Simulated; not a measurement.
# What DFT gives for CaCd

```
Cd Ca
1.0
     3.75079    0.00000    0.00000
     0.00000    3.75079    0.00000
     0.00000    0.00000    3.75079
Cd Ca
1 1
Direct
  0.00000 0.00000 0.00000
  0.50000 0.50000 0.50000
```

Level: PBEsol, no spin polarisation; 420 eV; 9×9×9 Γ-centred mesh; fermi-dirac occupations (width 0.1 eV); the program, fixed geometry.

Task: Is it stable against the elements?

Result: -0.36 eV an atom against the elements' usual phases (free molecules for gases, crystals otherwise, with no correction for O₂ or N₂), so it is bound against them; other compounds may still compete. Relaxing would lower it.

Task: How is the charge shared?

Result: Bader charges in e: Ca +1.21, Cd -1.21. In the mean Ca gives up most and Cd takes most.

Task: Describe some of the short contacts.

Result: Cd–Ca at 3.25 Å: least valence density 0.10 e/Å³ and ELF 0.11 there. Cd–Cd at 3.75 Å: least valence density 0.10 e/Å³ and ELF 0.40 there. Ca–Ca at 3.75 Å: least valence density 0.05 e/Å³ and ELF 0.12 there. Both are smooth PAW fields, read partly inside the augmentation spheres.

Task: What does the stress say?

Result: The pressure is 0.6 GPa (compression positive), so with the atoms held at these fractions the cell would first expand.

Task: Metal or insulator?

Result: It is a metal, with about 1.2 states/eV a cell as the mean within 0.25 eV of the Fermi level.

Origin: a known structure type with other elements, at an estimated volume, so it need not be a known compound.

The run behind this (2 atoms in its input) needed 8.9 s of wall time on one thread (processor not recorded). The program was a development build.
